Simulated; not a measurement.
Given:

SrSnO3:
```
SrSnO3
1.0
    4.10677     0.00000     0.00000
    0.00000     4.10677     0.00000
    0.00000     0.00000     4.10677
Sr Sn O
1 1 3
Direct
  0.50000   0.50000   0.50000
  0.00000   0.00000   0.00000
  0.50000   0.00000   0.00000
  0.00000   0.50000   0.00000
  0.00000   0.00000   0.50000
```

This is the PBE-relaxed structure.

**Question.** All from DFT-PBE with PAW potentials, unless another level is named. Give the Bader charges.

**Answer.** Sr +1.61, Sn +2.48, O -1.36 e.

**Question.** And the electronic dielectric constant ε∞ (DFPT)?

**Answer.** 4.43.

**Question.** Give the Born charges (a third of the trace).

**Answer.** Sr +2.58, Sn +4.32, O -2.30 e.

Space group Pm-3m (cubic perovskite). The workflow started from a Materials Project entry (that database holds measured and hypothetical structures alike); the Crystallography Open Database files this formula in space group No. 221, but the cells were not matched. Its standing as an ambient phase is unchecked. The PBE relaxation kept the symmetry of its start. At this level the phase is dynamically unstable (imaginary phonons). Scalar-relativistic: spin–orbit coupling is off unless named, which matters more the heavier the elements.

Potentials: the later of the program's two PAW sets.
